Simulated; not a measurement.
Input file for the program:

Input:
```yaml
crystal:
  lattice:
    - [-1.870974506, 1.870974506, 3.9793953208]
    - [1.870974506, -1.870974506, 3.9793953208]
    - [1.870974506, 1.870974506, -3.9793953208]
  atoms:
    - { symbol: Zn, position: [0.75, 0.25, 0.5] }
    - { symbol: Zn, position: [0.25, 0.75, 0.5] }
    - { symbol: Zn, position: [0.5, 0.5, 0.0] }
    - { symbol: Pt, position: [0.0, 0.0, 0.0] }
kpoints:
  mp_grid: { grid: [15, 15, 15] }
  band_path:
    path:
      - [[0.0, 0.0, 0.0], [0.0, 0.0, 0.5], [0.25, 0.25, 0.25], [0.0, 0.5, 0.0], [0.0, 0.0, 0.0], [0.5, 0.5, -0.5], [0.3052639062, 0.6947360938, -0.3052639062]]  # Γ-X-P-N-Γ-M-S
      - [[-0.3052639062, 0.3052639062, 0.3052639062], [0.0, 0.0, 0.0]]  # S_0-Γ
      - [[0.0, 0.0, 0.5], [-0.1105278123, 0.1105278123, 0.5]]  # X-R
      - [[0.5, 0.5, -0.1105278123], [0.5, 0.5, -0.5]]  # G-M
    npoints: 12
hamiltonian:
  xc: r2scan
  pseudopotentials: { kind: paw }
scf:
  n_extra_bands: 8
  convergence: { dr2_threshold: 0.0000000001 }
  occupations: { method: gaussian, width: 0.1 }
checkpoint: { write: metal.run }
output:
  forces: true
  stress: true
  eigenvalues: true
  cutoff_correction: 700 eV
  dos:
    e_range: [-15.0, 12.0]
    de: 0.05
    nscf_kmesh: { grid: [23, 23, 23] }
    projected: { site_lists: { cell: [Pt, Zn] } }
```

Output (shortened):

```
Pseudopotential: Zn, paw, valence charge 12
Pseudopotential: Pt, paw, valence charge 18
Functional definition: r2SCAN
Crystal: 4 atoms, lattice volume = 55.720 Å³
Basis set: ecut = 500 eV, 1403 PW (Γ), exchange–correlation on 144×144×144 points (64 copies of the dense FFT grid, shifted against one another)
Bands: 35, of which v1, the nominal top of the filled ones, is band 27 counted from 1 (26 counted from 0)
Symmetry: 16 space group operations
Space group: I4/mmm (ITA 139), of the structure as read, at distance tolerance 3.8e-5 Å
k-points: 288 of 3375
SCF iter   1: F=—  HF=-22515.584963 eV  |F-HF|=—  |Δ(HF+E_count)|=         —  Δρ=2.07e-2  dr2=1.26e-1  dr2_τ=1.64e-2  ethr=1.77e-3  ⟨swp⟩=6.4  Hψ=43953  notcnv=0  defer=192
preconditioner: auto → Kerker (q_TF=auto, 2.714 Å⁻¹)
SCF iter   2: F=—  HF=-22515.568554 eV  |F-HF|=—  |Δ(HF+E_count)|=   1.64e-2  Δρ=3.25e-3  dr2=7.63e-3  dr2_τ=8.72e-4  ethr=2.33e-4  ⟨swp⟩=2.0  Hψ=20734  notcnv=0  defer=720
SCF iter   3: F=—  HF=-22515.565626 eV  |F-HF|=—  |Δ(HF+E_count)|=   2.93e-3  Δρ=4.35e-3  dr2=6.46e-3  dr2_τ=2.00e-4  ethr=1.41e-5  ⟨swp⟩=2.0  Hψ=17177  notcnv=0  defer=720
SCF iter   4: F=—  HF=-22515.564351 eV  |F-HF|=—  |Δ(HF+E_count)|=   1.27e-3  Δρ=1.57e-3  dr2=1.44e-3  dr2_τ=6.38e-5  ethr=1.20e-5  ⟨swp⟩=1.5  Hψ=12225  notcnv=0  defer=720
SCF iter   5: F=—  HF=-22515.564089 eV  |F-HF|=—  |Δ(HF+E_count)|=   2.62e-4  Δρ=3.87e-4  dr2=1.47e-4  dr2_τ=1.62e-6  ethr=2.66e-6  ⟨swp⟩=2.4  Hψ=16042  notcnv=0  defer=720
SCF iter   6: F=—  HF=-22515.564146 eV  |F-HF|=—  |Δ(HF+E_count)|=   5.79e-5  Δρ=3.27e-4  dr2=5.40e-5  dr2_τ=5.19e-7  ethr=2.73e-7  ⟨swp⟩=2.0  Hψ=15751  notcnv=0  defer=720
SCF iter   7: F=—  HF=-22515.564120 eV  |F-HF|=—  |Δ(HF+E_count)|=   2.68e-5  Δρ=1.09e-4  dr2=8.97e-6  dr2_τ=6.57e-8  ethr=1.00e-7  ⟨swp⟩=2.0  Hψ=15752  notcnv=0  defer=720
SCF iter   8: F=—  HF=-22515.564124 eV  |F-HF|=—  |Δ(HF+E_count)|=   4.52e-6  Δρ=3.45e-5  dr2=5.36e-7  dr2_τ=3.13e-8  ethr=1.66e-8  ⟨swp⟩=2.0  Hψ=16158  notcnv=0  defer=720
SCF iter  12: F=-22515.564128 eV  HF=-22515.564128 eV  |F-HF|=3.64e-11  |Δ(HF+E_count)|=  1.31e-10  Δρ=2.39e-7  dr2=3.45e-11  dr2_τ=2.35e-12  ethr=1.00e-12  ⟨swp⟩=9.8  Hψ=55877  notcnv=0
SCF 1 converged in 12 iterations: F = -22515.564128 eV  dr2 = 3.45e-11
NSCF: frozen V_eff on 112 k-points
NSCF: frozen V_eff on 936 k-points
SCF converged after 12 iterations
Free energy (F): -22515.564128 eV
Harris-Foulkes:  -22515.564128 eV  (|F-HF|=3.64e-11)
Internal energy: -22515.559259 eV  (E = F + TS)
E sigma→0 (E₀):  -22515.561694 eV
Entropy (-TS):   -0.004869 eV (-1.217 meV/atom)
Estimated correction to a cutoff of 700 eV: -0.003050 eV
Fermi energy:    15.361072 eV
--- Per-component energies (eV) ---
  E_band       = 3.983338
  E_kinetic    = 1032.504860
  E_local      = -5973.605055  (includes V_loc(G=0)·N_el)
  E_nonlocal   = 2045.679661
  E_hartree    = 2443.479067
  E_xc         = -625.772232
  E_vxc        = -504.917144  (∫ρ·V_xc dr)
  E_paw        = -15021.228323  (= ΣΔE_a)
  E_vpaw       = -1514.106064  (= ΣTr[D̂ρ^β])
  E_aug_tail   = -0.000018  (compensation charges beyond the density's cutoff)
  E_vtau       = 31.468897  (kinetic-family band-sum trace: ∫τ·v_τ [+ j·A + Jᵃ·Aᵃ] dr)
  E_ewald      = -6415.837867
  E_core_change = -0.779351  (= ΣΔE_core)
  E_smearing   = -0.004869  (= −TS)
  E_closure    =  0.000000  (closes the sum)
  Σ components = -22515.564128   (vs F -22515.564128, Δ=0.00e0)
  [band-id]    e_kinetic+e_local+e_nonlocal+2·e_hartree+e_vxc+e_vpaw+e_augmentation_tail+e_vtau = 3.983270   (vs E_band 3.983338, Δ=-6.78e-5)
--- Forces (eV/Å), atoms counted from 1 ---
  atom   1  Zn     0.00000000     0.00000000     0.00000000
  atom   2  Zn     0.00000000     0.00000000     0.00000000
  atom   3  Zn     0.00000000     0.00000000     0.00000000
  atom   4  Pt     0.00000000     0.00000000     0.00000000
  max |Σ_I F_I| component: 2.78e-17 eV/Å
--- Stress (GPa, compression-positive) ---
       -0.003633       0.000000       0.000000
        0.000000      -0.003633       0.000000
        0.000000       0.000000       0.000545
  P = ⅓ Tr σ = -0.0022 GPa (-0.022 kbar)
--- Band table (eV; the first three rows and the last of 288) ---
  k-point 0: bands = ["-85.2868", "-38.9249", "-38.9132", "-38.9132", "4.0785", "6.6787", "6.8010", "6.9883", "7.2972", "7.3971", "7.3971", "7.4823", "7.4823", "7.5985", "7.8948", "7.9702", "7.9702", "7.9940", "8.1269", "8.4223", "11.3349", "11.4167", …
  k-point 1: bands = ["-85.2868", "-38.9249", "-38.9136", "-38.9135", "4.1904", "6.7145", "6.8282", "7.0144", "7.3208", "7.3686", "7.4256", "7.4642", "7.4867", "7.6178", "7.8993", "7.9329", "7.9518", "8.0144", "8.1124", "8.3913", "11.3623", "11.4017", …
  k-point 2: bands = ["-85.2868", "-38.9248", "-38.9146", "-38.9144", "4.5201", "6.7960", "6.9234", "7.0895", "7.2901", "7.3808", "7.4008", "7.4928", "7.5132", "7.6678", "7.8986", "7.9013", "7.9102", "7.9868", "8.0716", "8.3291", "11.1691", "11.3723", …
  k-point 287: bands = ["-85.2868", "-38.9255", "-38.9136", "-38.9133", "6.4228", "6.4337", "6.6524", "6.8098", "6.8463", "6.8481", "7.0310", "7.3965", "7.8779", "7.9452", "7.9615", "8.1181", "8.1454", "8.1718", "8.2411", "8.2833", "8.3983", "11.5372", …
```

Cost: roughly 2.3 core-minutes on shared cores.

The workflow started from a Materials Project entry (that database holds measured and hypothetical structures alike); the Crystallography Open Database copy checked does not list it. With Zn and Pt taken as one species the cell is close to face-centred cubic (Fm-3m), stretched along c, so it may be an ordered model of a mixed-site phase. Its standing as an ambient phase is unchecked. Symmetry was held in the r²SCAN relaxation; its stability against distortions is not shown here. The run is not spin-polarised. Scalar-relativistic: spin–orbit coupling is off unless named, which matters more the heavier the elements.

Potentials: the later of the program's two PAW sets.

The program is a plane-wave DFT code.
